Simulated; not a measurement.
InP:
```yaml
crystal:
  lattice:
    - [4.16917, 0.00000, 0.00000]
    - [-2.08458, 3.61060, 0.00000]
    - [0.00000, 0.00000, 6.84488]
  atoms:
    - { symbol: In, position: [0.66667, 0.33333, 0.50024] }
    - { symbol: In, position: [0.33333, 0.66667, 0.00024] }
    - { symbol: P, position: [0.66667, 0.33333, 0.87476] }
    - { symbol: P, position: [0.33333, 0.66667, 0.37476] }
```

Relaxed with r²SCAN.

Task: Give charges and volumes of the independent atoms from Bader basins, plane-wave PAW r²SCAN.

Result: 

```csv
atom,Bader charge (e),Bader volume (Å³)
In1,+0.98,21.5
P3,-0.98,30.0
```

Space group P6_3mc (wurtzite). The first step of the workflow began from a Materials Project structure, measured or hypothetical; the Crystallography Open Database copy checked does not list it. It is not the phase usual at ambient conditions (space group No. 216). The cell was relaxed with r²SCAN under the symmetry of its start; its stability against distortions is not shown here.

Potentials: the later of the program's two PAW sets.
